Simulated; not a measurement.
LaOF in space group P4/nmm (No. 129; La on 2c, O on 2b, F on 2a) at seven volumes, the unnamed program at the PBEsol level (PAW), shape and atoms relaxed at each. One row is withheld.

```
V (Å³/atom)  P (GPa)  gap on the k-mesh (eV)
-----------  -------  ----------------------
14.303             ?                       ?
14.775          8.25                    4.70
15.246          3.78                    4.67
15.718          0.00                    4.62
16.189         -3.19                    4.58
16.661         -5.90                    4.53
17.133         -8.17                    4.49
```

**Question.** Fit the shown pressures and predict the withheld one.

**Answer.** P = (3/2)B₀(x^(7/2) − x^(5/2))[1 + (3/4)(B′ − 4)(x − 1)] with x = (V₀/V)^(2/3). Least squares on the six rows gives V₀ = 15.718 Å³/atom, B₀ = 116 GPa, B′ = 4.62. At V = 14.303, x = 1.0649 and P = 13.62 GPa. The run itself gave 13.55 GPa.

**Question.** Do the same for the gap.

**Answer.** A parabola in y = ln(V/V₀) gives E_g = 4.62 + (-1.4)y + (-2)y² eV; at y = -0.0943 that is 4.74 eV. The run gave 4.74 eV.

The workflow started from a Materials Project entry (that database holds measured and hypothetical structures alike); the Crystallography Open Database copy checked does not list it. COD files the formula under space group No. 166, so this cell is another polymorph or a model. Its standing as an ambient phase is unchecked. Symmetry was held in the PBEsol relaxation; its stability against distortions is not shown here. Spin–orbit coupling is left out wherever it is not named.

Potentials: the later of the program's two PAW sets.
